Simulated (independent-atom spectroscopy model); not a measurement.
Model calculation of the specular X-ray reflectivity by Parratt recursion with Névot-Croce roughness and Henke factors; no beam divergence or background; θ is the grazing angle of incidence, not 2θ. Photon energy 8047.8 eV (λ = 1.5406 Å).

Question: A film of Hf lies on Si (density 2.33 g/cm³, roughness 0.75 nm). What thickness, density and surface roughness give this curve?

```csv
θ (°),log₁₀ R
0.09,-0.01
0.13,-0.02
0.17,-0.03
0.21,-0.04
0.25,-0.05
0.29,-0.06
0.33,-0.08
0.37,-0.10
0.41,-0.15
0.45,-0.30
0.49,-0.94
0.53,-0.86
0.57,-1.23
0.61,-1.91
0.65,-1.45
0.69,-1.56
0.73,-2.26
0.77,-2.37
0.81,-1.97
0.85,-2.08
0.89,-2.69
0.93,-3.05
0.97,-2.51
1.01,-2.48
1.05,-2.87
1.09,-3.67
1.13,-3.16
1.17,-2.91
1.21,-3.07
1.25,-3.65
1.29,-4.00
1.33,-3.47
1.37,-3.38
1.41,-3.66
1.45,-4.35
1.49,-4.24
1.53,-3.86
1.57,-3.88
1.61,-4.25
1.65,-4.90
1.69,-4.55
1.73,-4.30
1.77,-4.39
1.81,-4.82
1.85,-5.32
1.89,-4.93
1.93,-4.76
1.97,-4.91
2.01,-5.38
2.05,-5.70
2.09,-5.35
2.13,-5.25
2.17,-5.45
2.21,-5.91
2.25,-6.10
2.29,-5.81
2.33,-5.77
2.37,-5.99
2.41,-6.43
2.45,-6.52
```

Answer: The curve was made with thickness 22.2 nm, density 13.2 g/cm³ and roughness 0.65 nm. In a fit the fringe spacing fixes the thickness, the fringe contrast, and the critical angle where the film's is the higher one, the density, and the decay at high angle the roughness. Three successive clear minima on this grid, from 1.85° to 2.25°, give λ/(2Δsin θ) ≈ 22 nm without a refraction correction.
